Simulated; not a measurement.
## PaIn in the CsCl-type structure

Method: r²SCAN, scalar-relativistic; collinear spin; PAW, 500 eV, 10×10×10 k-mesh, Gaussian smearing of 0.05 eV; PAW files: the program's generated set soft_2.

```yaml
crystal:
  lattice:
    - [3.78269, 0.00000, 0.00000]
    - [0.00000, 3.78269, 0.00000]
    - [0.00000, 0.00000, 3.78269]
  atoms:
    - { symbol: Pa, position: [0.00000, 0.00000, 0.00000] }
    - { symbol: In, position: [0.50000, 0.50000, 0.50000] }
```

The start was a prototype's sites filled with these elements, not a measured cell.

Magnetic state: ferromagnetic, site spin moments Pa 1.35 μB.

The cell above was scaled in volume, with the cubic shape held. Energies are counted from the cell above.

The cell is relaxed to zero pressure at this level.

The electronic state has lower symmetry than the lattice and leaves a non-hydrostatic stress of up to 0.4 GPa in this cell.

```tsv
V (Å³/atom)	ΔE (meV/atom)	P (GPa)	largest moment (μB)
25.98	23.5	2.4	1.26
26.52	2.6	1.6	1.32
27.06	0.0	0.0	1.34
27.60	2.4	-1.4	1.38
28.15	9.3	-2.7	1.41
28.96	?	?	?
```

Problem. Fill in the withheld row.

Solution. ΔE (meV/atom): 26.9, P (GPa): -4.2, largest moment (μB): 1.46.

Problem. Can a bulk modulus be trusted from these points?

Solution. No. A third-order Birch–Murnaghan fit leaves a scatter of 1.04 meV/atom or an implausible B0′ (21.6): the points don't lie on one smooth branch, as happens when the electronic, magnetic or structural state changes along the curve, or when mesh and smearing noise in a metal outweighs the curvature.

The moment grows with the volume: wider spacing narrows the bands, and exchange then polarises them more fully.

These numbers lack spin–orbit coupling. The run wasn't fully tested for a lower electronic state. The order of the orbitals lowers the symmetry, along an axis that is one of several equivalent ones. Site moments are of spin, integrated over atomic spheres. No antiparallel order was tried.

Timing: 6 of the runs behind this (inputs of 2 atoms) needed 35 s to 3.1 min of wall time each (median 2.8 min), on 2 threads (processor not recorded). The program was a development build.
